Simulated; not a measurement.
According to PBEsol (plane waves, PAW), W₃N in the A15 (Cr3Si type) structure (Pm-3n) relaxes to a = 4.783 Å. Its formation energy from the elements is 1.22 eV/atom, with no fitted shifts.

Electronic character: metallic (no gap). Gap from PBEsol with spin–orbit coupling: none (metallic). The magnetic state found is non-magnetic (starting moments vanished).

The bulk modulus is 266 GPa. The relaxed-ion elastic constants in GPa are C11 = 401, C12 = 196, C44 = -79.7. The highest mode at Γ lies at 288 cm⁻¹.

The start of the workflow was typed in or built on a structure type; neither database checked (COD, Materials Project) lists it. Whether it is the stable phase at ambient conditions was not checked. The cell was relaxed with PBEsol under the symmetry of its start. At this level the phase is dynamically unstable (imaginary phonons). The workflow began spin-polarised and lost its moments. Its formation energy is positive at this level, so the cell may be metastable or incomplete. As this level gives no gap, shear constants depend on the k-mesh and smearing (Fermi–Dirac, 0.1 eV here). As this level gives no gap, phonon frequencies hold no LO–TO term and depend on the k-mesh and smearing (Fermi–Dirac, 0.1 eV here). The references are the lowest solids computed at this level, not always the standard phases (solids in place of the gases). Spin–orbit coupling is left out wherever it is not named.

Potentials: the earlier of the program's two PAW sets. The files were generated under PBE; for other functionals the program regenerates the frozen cores, and for LDA and PBEsol the local potential too.
